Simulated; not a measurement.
CsCl:
```cif
data_Cl4Cs4
_chemical_formula_sum 'Cs4 Cl4'
_space_group_name_H-M_alt 'Fm-3m'
_space_group_IT_number 225
_space_group_name_Hall '-F 4 2 3'
_cell_length_a 6.73676
_cell_length_b 6.73676
_cell_length_c 6.73676
_cell_angle_alpha 90.000
_cell_angle_beta 90.000
_cell_angle_gamma 90.000
loop_
_atom_site_label
_atom_site_type_symbol
_atom_site_symmetry_multiplicity
_atom_site_Wyckoff_symbol
_atom_site_fract_x
_atom_site_fract_y
_atom_site_fract_z
_atom_site_occupancy
Cs1 Cs 4 a 0.00000 0.00000 0.00000 1
Cl1 Cl 4 b 0.50000 0.50000 0.50000 1
```
(The calculation used a cell of 2 atoms; values per cell refer to that cell.)

Relaxed with LDA.

Q: Give the optical modes at the zone centre with their infrared and Raman activity from DFPT, LDA (plane waves, PAW).

A: Transverse frequencies, without the LO–TO term; a row sums one degenerate level.

```tsv
ω (cm⁻¹)	degeneracy	IR ((D/Å)²/amu)	Raman (Å⁴/amu)	activity	symmetry
114	3	3.93	0	IR	T1u
```

Q: How high does the top mode go among those that the LO–TO term moves?

A: 164 cm⁻¹ for q along x.

The workflow started from a Materials Project entry (that database holds measured and hypothetical structures alike); the Crystallography Open Database files this formula in space group No. 225, but the cells were not matched. It is not the phase usual at ambient conditions (space group No. 221). Symmetry was held in the LDA relaxation; phonons on a q-mesh show no instability. Scalar-relativistic: spin–orbit coupling is off unless named, which matters more the heavier the elements.

Potentials: the later of the program's two PAW sets.
